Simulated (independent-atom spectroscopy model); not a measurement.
# Angle-resolved photoemission from 0.36 nm Bi₂Se₃ on Al₂O₃

Simulated: angle-resolved photoelectron peak ratio of a uniform film on a substrate, with effective attenuation lengths from TPP-2M inelastic mean free paths (nominal band gaps) corrected for elastic scattering by the single-scattering albedo, Dirac-Hartree-Slater cross sections, magic-angle geometry in the dipole approximation. Angles are from the surface normal. Film Bi₂Se₃ (6.31 g/cm³) on Al₂O₃ (3.95 g/cm³), photon energy 1486.7 eV, peaks Bi 4f7/2 (film) and O 1s (substrate).

Attenuation lengths: 2.32 nm for the film peak in the film, 1.77 nm for the substrate peak in the film and 2.06 nm in the substrate.

The ratio is R = R∞·[1 − exp(−d/(L_f cos θ))]/exp(−d/(L_s cos θ)), with L_f and L_s the first two lengths and R∞ = 0.8819 the ratio of the bulk signals, which holds the third.

```tsv
emission angle (°)	film/substrate ratio
0	0.155
10	0.158
20	0.167
30	0.183
40	0.211
45	0.232
50	0.259
55	0.298
```
